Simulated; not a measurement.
A geometry of TiNi away from equilibrium: step 10 of the relaxation of a generated cell, TiNi placed in the AFLOW prototype AB_hP8_194_ad_f (B_i, as in TiAs). Level of theory: PBEsol (plane waves to 420 eV, PAW, scalar-relativistic). Γ-centred k-mesh 11×11×3 on the run's cell (coarser than for final values), Fermi–Dirac smearing 0.05 eV.

```xyz
8
Lattice="3.0432 0.0000 0.0000 -1.5216 2.6355 0.0000 0.0000 0.0000 13.6416" Properties=species:S:1:pos:R:3:forces:R:3 pbc="T T T" free_energy=-33116.146 pressure_GPa=2.9
Ti     0.0000     1.7570     1.7166    0.0000    0.0000    0.0028
Ti     1.5216     0.8785     8.5374    0.0000    0.0000    0.0028
Ti     1.5216     0.8785    11.9250    0.0000    0.0000   -0.0028
Ti     0.0000     1.7570     5.1042    0.0000    0.0000   -0.0028
Ni     0.0000     0.0000     0.0000    0.0000    0.0000    0.0000
Ni     0.0000     0.0000     6.8208    0.0000    0.0000    0.0000
Ni     0.0000     1.7570    10.2312    0.0000    0.0000    0.0000
Ni     1.5216     0.8785     3.4104    0.0000    0.0000    0.0000
```

Positions in Å, forces in eV/Å, free energy of the cell in eV (comparable only within this code, potentials and settings). Largest force: all forces are below 0.005 eV/Å; the geometry lies 0.05 eV/atom above the end of its relaxation.

Spin-polarised start, with parallel moments on Ni.

No spin polarisation in the result: the starting moments vanished. A magnetic state may lie lower.

The run could not lower the symmetry of its start; a shaken copy of this end point relaxes with PBEsol to Pm-3m (No. 221), 0.24 eV/atom lower.

The end of the path is a generated cell of TiNi: the first start was made by placing the elements on the sites of a structure type, and the end was not matched to a known phase here, so it may be hypothetical. Known forms of TiNi include space group No. 221.
